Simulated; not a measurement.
SrNbO3 (cubic perovskite)

```yaml
crystal:
  lattice:
    - [4.01781, 0.00000, 0.00000]
    - [0.00000, 4.01781, 0.00000]
    - [0.00000, 0.00000, 4.01781]
  atoms:
    - { symbol: Sr, position: [0.50000, 0.50000, 0.50000] }
    - { symbol: Nb, position: [0.00000, 0.00000, 0.00000] }
    - { symbol: O, position: [0.00000, 0.50000, 0.00000] }
    - { symbol: O, position: [0.50000, 0.00000, 0.00000] }
    - { symbol: O, position: [0.00000, 0.00000, 0.50000] }
```

The slice is a {100} plane (indices of the conventional cell) through the point (0.000, 0.000, 0.500) (fractional), spanned by u = [100] and v = [010] in vectors of this cell: u (4.02 Å) and v (4.02 Å, at 90° to u). It covers one period; positions are fractions (u, v).

Level of theory: PBEsol (plane waves to 420 eV, PAW, scalar-relativistic). k mesh 12×12×12. Inside the PAW spheres the values are not all-electron values, and peaks at nuclei hang on which shells count as valence. SrNbO3 is run without spin polarisation and with no Hubbard U. SrNbO3 was relaxed with its symmetry unable to fall. This structure of SrNbO3 comes from the Materials Project and wasn't matched to a measured cell, so whether it has been observed is unchecked.

**Question.** Sketch the electron localisation function (ELF) on this plane as a map.

**Answer.** 
```
|xx%@%*-       -*%@%x|
|%%@@%+.       .+%@@%|
|@@@%*-         -*%@@|
|%%%*-   .---.   -*%%|
|**+-   -*%%%*-   -+*|
|--.   =%@@@@@%=   .-|
|.    -%@@@@@@@%-    |
|    .*@@@#*#@@@*.   |
|    -%@@#xxx#@@%-   |
|    -%@@*xxx*@@%-   |
|    -%@@#xxx#@@%-   |
|    .*@@@#*#@@@*.   |
|.    -%@@@@@@@%-    |
|--.   =%@@@@@%=   .-|
|**+-   -*%%%*-   -+*|
|%%%*-   .---.   -*%%|
|@@@%*-         -*%@@|
|%%@@%+.       .+%@@%|
|xx%@%*-       -*%@%x|
|xx%@%*-.     .-*%@%x|
```
Scale: ten equal steps from 0.01 (start of ' ') to 0.87 (end of '@'), in the order ' .:-=+*#%@'. Values: electron localisation function (ELF). The map has 20 points along u (one character each, u = 0 at the left) and 20 along v (v = 0 in the bottom row). Points within 0.4 Å of a nucleus are blanked (x), as the pseudised field means little there.
